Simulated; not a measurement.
## Polymorphs and borrowed structures of Ca₃BiP

Ca₃BiP was placed in 5 structures, taken from a database of computed structures, borrowed from other compounds or built from prototypes, and relaxed with PBEsol and then r2SCAN+rVV10 in a plane-wave code, symmetry kept. Energies are static, from a final single point; gaps are the least over its mesh and special points. Computed values for non-magnetic cells; some structures come from databases, others from prototypes and may be hypothetical.

```tsv
start	ends in	volume (Å³/atom)	energy, r2SCAN+rVV10 (meV/atom)	gap, r2SCAN+rVV10 (eV)	shaken (PBEsol)
database cell Pm-3m (5 atoms)	Pm-3m	31.26	57	0.64	returns (10 atoms)
V3AsC type (No. 63)	Cmcm	30.47	17	0.49	not tested
Mn3GeC type (No. 140)	I4/mcm	30.95	6	0.99	not tested
Ca3SiO type (No. 74)	Imma	31.13	0	1.26	not tested
Ba3NaN type (No. 194)	P6_3/mmc	29.85	212	metal	not tested
```
Energies count from the lowest cell; the last column tells what a randomly displaced small cell does when relaxed without symmetry, which tests only the distortions that fit it.

The two lowest cells, from Ca3SiO type (No. 74) and Mn3GeC type (No. 140), differ by 6 meV an atom, too little for a functional to decide. Other structures, not tried here, could lie lower.

The cells in order of energy (the first three):
- Ca3SiO type (No. 74): Imma, 31.13 Å³ an atom. Around Ca lie 2 P at 2.79 Å and 1 Bi at 3.19 Å; around Ca lie 2 P at 2.76 Å and 2 Bi at 3.36 Å; around Bi lie 5 Ca at 3.19–3.36 Å; around P lie 6 Ca at 2.76–2.79 Å.
- Mn3GeC type (No. 140): I4/mcm, 30.95 Å³ an atom. Ca has 2 P at 2.76 Å and 2 Bi at 3.34 Å; Ca has 2 P at 2.74 Å; Bi has 4 Ca at 3.34 Å; P has 6 Ca at 2.74–2.76 Å.
- V3AsC type (No. 63): Cmcm, 30.47 Å³ an atom. Around Ca lie 2 P at 2.91 Å and 3 Bi at 3.34–3.48 Å; around Ca lie 2 P at 2.79 Å and 2 Bi at 3.16 Å; around Bi lie 8 Ca at 3.16–3.48 Å; around P lie 6 Ca at 2.79–2.91 Å.

The lowest symmetric cell:
```
Ca Bi P
1.0
    -3.75995    5.37813    3.84810
     3.75995   -5.37813    3.84810
     3.75995    5.37813   -3.84810
Ca Bi P
6 2 2
Cartesian
  0.0000 2.6891 3.1077
  3.7599 2.6891 0.7404
  -1.8800 5.9840 1.9240
  1.8800 -0.6059 1.9240
  1.8800 4.7723 -1.9240
  1.8800 5.9840 1.9240
  0.0000 8.0672 0.0807
  3.7599 -2.6891 3.7674
  3.7599 0.0000 0.0000
  0.0000 0.0000 3.8481
```

Spin-orbit coupling is left out; in compounds of Pb, Bi, Tl or Hg it can lower a gap by up to about 1 eV, split its edges or invert the bands.

Wall time of the runs with 5 to 10 atoms in the input: r2SCAN+rVV10 single point (5 runs), 19 s to 1.9 min each; PBEsol relaxation (6 runs), 11 s to 2.6 min each; r2SCAN+rVV10 relaxation (5 runs), 35 s to 3.6 min each. They ran on 2 to 4 threads of various Arm Neoverse and Intel Xeon processors. Launch command of the longest: `dft run input.yaml --threads 4 --pin off --max-ram 4608MiB --backend cpu --events-out ev --progress --plain --runs-dir out`. This isn't a like-for-like benchmark. The hosts were shared with other jobs. The program was a development build.
